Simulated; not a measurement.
Level of theory: DFT, PBEsol, scalar-relativistic, no spin polarisation; plane waves to 600 eV with PAW datasets, 8×8×4 k-mesh, Gaussian smearing of 0.05 eV; PAW files: the program's generated set soft_2.

A compound XSb has these computed properties.

- Space group: P6_3/mmc (No. 194)
- Conventional cell: a = 4.641 Å, b = 4.641 Å, c = 7.975 Å, α = 90.00°, β = 90.00°, γ = 120.00°
- Volume: 37.19 Å³/atom
- Band gap: zero (metallic)
- Density of states at the Fermi level: about 0.2 states/(eV·atom)
- f electrons (orthogonalised atomic orbitals): X 0.40
- Formation energy from the elements (0 K, uncorrected): -1.11 eV/atom
- Bulk modulus (Birch–Murnaghan): 52 GPa
- Pressure derivative B0′: 4.6

Sites: X on 2c, Sb on 2a.

Which element is X?
A. Ac
B. Th
C. Ra
D. Fr

A. X is Ac, so the compound is AcSb.

The cell came from substitution into a structure type; whether the compound takes it is for experiment to say.

For elements this heavy, spin–orbit coupling would shift levels and gaps; it isn't included here.

Wall time of the runs with 4 atoms in the input, where recorded: PBEsol fixed-volume relaxation (4 runs), 22 to 29 s each; PBEsol single point, 49 s. They ran on 4 threads (processor not recorded). The times give a sense of scale, and aren't a controlled comparison. The program was a development build.
